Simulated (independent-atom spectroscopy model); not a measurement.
Calculated core-loss signals from Born partial cross sections, each subshell integrated from its own tabulated edge; fine structure, white lines and giant resonances are missing. Listed are K, p, d and f edges from 35 to 3200 eV; where a pair is split by more than 0.35 of the window only the lower edge is given, and overlap of windows is ignored. Conditions: 200 keV beam, collection semi-angle 10 mrad, window 200 eV.

**Question.** Which composition gives this spectrum?

```tsv
edge (eV)	relative intensity
55	87.0
284	100.0
```

In this model the signal per atom, relative to the largest, is 1.00 for the peak at 55, 0.0957 for the peak at 284.

A. Li₂C₁₁
B. LiC₁₂
C. LiC
D. Li₂C₁₃

**Answer.** B. Assignments: 55 Li K, 284 C K. Intensity over signal per atom gives Li 87.0/1.00 ≈ 87, C 100.0/0.0957 ≈ 1000, in the ratio 1 : 12.
